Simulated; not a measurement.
YSiNO2:
Space group P4/mmm (No. 123); a = b = 3.578 Å, c = 3.697 Å, α = β = γ = 90.00°

| atom | site | symmetry | x | y | z |
|---|---|---|---|---|---|
| Y | 1b | 4/mmm | 0.0000 | 0.0000 | 0.5000 |
| Si | 1c | 4/mmm | 0.5000 | 0.5000 | 0.0000 |
| N | 1d | 4/mmm | 0.5000 | 0.5000 | 0.5000 |
| O | 2f | mmm. | 0.0000 | 0.5000 | 0.0000 |

Relaxed at zero pressure with r²SCAN in a plane-wave PAW code.

### Question
The volume is raised by 9 % and shape and atoms relax at that volume. What pressure results, and how do the axes share the change?

### Answer
-18.9 GPa; a 2.8 %, b 2.8 %, c 3.1 %; the energy rises by 54 meV/atom.

### Question
The gap sampled on the k-mesh is 2.08 eV before. And after?

### Answer
1.92 eV.

### Question
Give the new structure.

### Answer

Space group P4/mmm (No. 123); a = b = 3.679 Å, c = 3.810 Å, α = β = γ = 90.00°

| atom | site | symmetry | x | y | z |
|---|---|---|---|---|---|
| Y | 1b | 4/mmm | 0.0000 | 0.0000 | 0.5000 |
| Si | 1c | 4/mmm | 0.5000 | 0.5000 | 0.0000 |
| N | 1d | 4/mmm | 0.5000 | 0.5000 | 0.5000 |
| O | 2f | mmm. | 0.0000 | 0.5000 | 0.0000 |

The phase is kept; no other phase was compared at this pressure.

The start of the workflow was typed in or built on a structure type; neither database checked (COD, Materials Project) lists it. COD files the formula under space group No. 15, 63, so this cell is another polymorph or a model. Its standing as an ambient phase is unchecked. Symmetry was held in the r²SCAN relaxation; its stability against distortions is not shown here. No spin polarisation was allowed. Spin–orbit coupling is left out wherever it is not named.

Potentials: the earlier of the program's two PAW sets. The files were generated under PBE; for other functionals the program regenerates the frozen cores, and for LDA and PBEsol the local potential too.
